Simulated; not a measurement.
Relaxed-ion elastic tensor of K2PtCl4 in space group P4/mmm (No. 123; K on 2e, Pt on 1a, Cl on 4j) in GPa (Voigt order), plane-wave PAW PBEsol; density 3.45 g/cm³, 28.56 Å³ per atom.

```
30.1   5.8   7.7   0.0   0.0   0.0
 5.8  30.1   7.7   0.0   0.0   0.0
 7.7   7.7  23.5   0.0   0.0   0.0
 0.0   0.0   0.0   7.1   0.0   0.0
 0.0   0.0   0.0   0.0   7.1   0.0
 0.0   0.0   0.0   0.0   0.0   6.4
```

Q: Is the crystal mechanically stable?

A: Yes: the smallest eigenvalue of C is 6.4 GPa.

Q: Work out the Voigt, Reuss and Hill averages.

A: K_V = 14.0, K_R = 13.9, K_H = 14.0; G_V = 8.3, G_R = 7.9, G_H = 8.1 GPa.

Q: Give Young's modulus, Poisson's ratio, Pugh's ratio and the universal anisotropy index.

A: E = 9KG/(3K + G) = 20.4 GPa; ν = 0.26; K/G = 1.73 (near the Pugh limit of 1.75, no verdict); A_U = 5G_V/G_R + K_V/K_R − 6 = 0.28.

Q: Estimate the sound speeds and the Debye temperature.

A: v_l = √((K + 4G/3)/ρ) = 2680 m/s, v_t = √(G/ρ) = 1530 m/s, mean 1700 m/s; Θ = (h/k)(3n/4πV)^(1/3) v_m = 166 K.

Q: Solve the Christoffel equation for the three sound speeds along x, y, z.

A: Eigenvalues of C_ijkl n_j n_l equal ρv². In km/s, slowest first: x 1.36, 1.44, 2.96; y 1.36, 1.44, 2.96; z 1.44, 1.44, 2.61.

Q: How much does each axis shrink under pressure?

A: Linear compressibilities β_i = Σ_j S_ij (j = 1 to 3): x 22, y 22, z 28 per TPa.

The workflow started from a Materials Project entry (that database holds measured and hypothetical structures alike); the Crystallography Open Database files this formula in space group No. 123, but the cells were not matched. Its standing as an ambient phase is unchecked. The cell was relaxed with PBEsol under the symmetry of its start; of distortions, only those at the zone centre were tested. The run is not spin-polarised. Spin–orbit coupling is left out wherever it is not named.

Potentials: the later of the program's two PAW sets.
